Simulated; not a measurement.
A starting guess for NbAlB:

```xyz
6
Lattice="1.6145 -7.0357 0.0000 1.6145 7.0357 0.0000 0.0000 0.0000 3.1191" Properties=species:S:1:pos:R:3 pbc="T T T"
Al     1.6145    -2.7961     0.7798
Al     1.6145     2.7961     2.3393
B      1.6145     0.4734     2.3393
B      1.6145    -0.4734     0.7798
Nb     1.6145     5.7759     2.3393
Nb     1.6145    -5.7759     0.7798
```

Q: What pressure and largest force component does PBE (plane waves, PAW) find here?

A: 16.6 GPa and 0.68 eV/Å.

Q: Cell and atoms are relaxed under the start's symmetry. What changes?

A: The volume grows by 8.1 % and the energy changes by -56 meV/atom; space group Cmcm. Structure at the end of this first relaxation, on a coarse k-mesh:
```xyz
6
Lattice="1.6655 -7.3564 0.0000 1.6655 7.3564 0.0000 0.0000 0.0000 3.1261" Properties=species:S:1:pos:R:3 pbc="T T T"
Al     1.6655    -2.9444     0.7815
Al     1.6655     2.9444     2.3446
B      1.6655     0.4430     2.3446
B      1.6655    -0.4430     0.7815
Nb     1.6655     6.0600     2.3446
Nb     1.6655    -6.0600     0.7815
```

The start of the workflow was typed in or built on a structure type; neither database checked (COD, Materials Project) lists it. Its standing as an ambient phase is unchecked. The cell was relaxed with PBE under the symmetry of its start; whether a distortion lowers the energy is not shown. No spin polarisation was allowed.

Potentials: the later of the program's two PAW sets.
